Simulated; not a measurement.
The end point of a relaxation of C. Space group P6₃/mmc (No. 194), AFLOW prototype A_hP4_194_f (as in C). These are PBE (plane waves to 420 eV, PAW, scalar-relativistic) values and carry that method's errors.

```xyz
4
Lattice="2.5116 0.0000 0.0000 -1.2558 2.1751 0.0000 0.0000 0.0000 4.1803" Properties=species:S:1:pos:R:3 pbc="T T T"
C      0.0000     1.4501     0.2622
C      1.2558     0.7250     2.3524
C      1.2558     0.7250     3.9181
C      0.0000     1.4501     1.8279
```

Q: Predict the band gap from PBE.

A: 3.36 eV, indirect (valence top at Γ, conduction bottom at K) (no spin-orbit coupling).

Q: Give the smallest direct gap at the level PBE.

A: 4.97 eV at Γ.

No spin polarisation in the result.

The run could not lose the symmetry of its start; a randomly shaken copy of 8 atoms returns to this structure.
